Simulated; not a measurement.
ZnO (rock salt, Fm-3m), r²SCAN (plane waves, PAW), all energies at zero smearing, with the estimated change up to a 700 eV cutoff added, with one set of potentials and settings (totals compare only within such a set). Cell of 2 atoms (1 Zn, 1 O): -3894.725 eV.

| element | reference phase | E (eV/atom) |
|---|---|---|
| Zn | P6_3/mmc, 2 atoms in the cell | -3325.6729 |
| O | C2/m, 4 atoms in the cell, spin-polarised | -566.0281 |

Formation energy per atom, worked out: (-3894.725 − 1×(-3325.6729) − 1×(-566.0281))/2 = -1.512 eV/atom (-146 kJ per mol of atoms), at 0 K, without zero-point energy or fitted corrections.

This is a known high-pressure phase of the composition, computed here at zero pressure and temperature. The r²SCAN relaxation kept the symmetry of its start; whether a distortion lowers the energy is not shown. The volume moved by -21 % from the start of the relaxation. The references are the lowest solids computed at this level, not always the standard phases (solids in place of the gases).

Potentials: the later of the program's two PAW sets.
